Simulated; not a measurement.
## FeAg2: forces and stress

The cell: FeAg₂ in a generated model structure, strained or displaced out of its symmetry, 3 atoms, 27.38 Å³ an atom.

Lattice vectors (Å):
```
 4.0362  0.0663  0.0201
-1.9607  3.1592  0.1456
 0.0329  0.2935  6.3900
```

```csv
atom,x,y,z (fractional)
Fe1,0.3977,0.0008,0.7215
Ag2,0.7282,0.6513,0.9719
Ag3,0.0774,0.3446,0.4662
```

Method: PBE, scalar-relativistic, point nuclei, basis target 0.025 meV an atom; all-electron LAPW (development build of 0.2). Sampling: 3×3×1 Γ-centred k-points, Fermi–Dirac smearing of 0.15 eV. Collinear spin, started from 4, 0, 0 μB on the atoms as listed. Zone sampling is far from converged. A lower state of the open shells, or another order of moments, may exist. Atoms are numbered as listed.

**Question.** What forces and stress does this run give? Where do the moments end?

**Answer.** 
Forces (eV/Å): Fe1 (0.070, -0.017, -0.043); Ag2 (-0.017, -0.027, -0.101); Ag3 (-0.053, 0.044, 0.143).

Pressure -6.63 GPa; stress xx yy zz yz xz xy (GPa, compression positive): -5.96 -9.66 -4.27 -0.17 0.37 1.09.

Absolute spin moment 3.40 μB a cell, net 2.89; in the spheres Fe1 3.05.

The PBE single point behind this (3 atoms in its input) took 3.4 min of wall time on one thread (processor not recorded). The command was `dft run in.yaml --backend cpu --pin off --plain --threads 1 --events-out e.ndjson --runs-dir o`. The host was shared with other jobs, which can slow a run.
